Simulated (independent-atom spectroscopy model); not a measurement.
**X-ray reflectivity of Pt / InP**

Calculated: specular X-ray reflectivity by Parratt recursion with Névot-Croce roughness and Henke factors; no beam divergence or background; θ is the grazing angle of incidence, not 2θ. Photon energy 10000 eV; layers from the top.

```
layer  density (g/cm³)  thickness (nm)  roughness of its top (nm)
   Pt            19.36            2.44                       0.14
  InP             4.81       substrate                       0.61
```

```csv
θ (°),log₁₀ R
0.1,-0.02
0.15,-0.03
0.2,-0.05
0.25,-0.19
0.3,-0.41
0.35,-0.57
0.4,-0.71
0.45,-0.84
0.5,-0.97
0.55,-1.10
0.6,-1.23
0.65,-1.35
0.7,-1.48
0.75,-1.61
0.8,-1.74
0.85,-1.87
0.9,-2.01
0.95,-2.15
1,-2.29
1.05,-2.44
1.1,-2.59
1.15,-2.74
1.2,-2.89
1.25,-3.04
1.3,-3.18
1.35,-3.30
1.4,-3.41
1.45,-3.49
1.5,-3.55
1.55,-3.60
1.6,-3.63
1.65,-3.66
1.7,-3.68
1.75,-3.70
1.8,-3.73
1.85,-3.76
1.9,-3.79
1.95,-3.83
2,-3.87
2.05,-3.91
2.1,-3.96
2.15,-4.01
2.2,-4.06
2.25,-4.11
2.3,-4.16
2.35,-4.21
2.4,-4.26
2.45,-4.31
2.5,-4.36
2.55,-4.40
```

The reflectivity stays below one half from 0.3° on. Away from its ends the grid shows no minima deeper than 0.02 in log₁₀ R, and log₁₀ R is -4.4 at 2.55°.
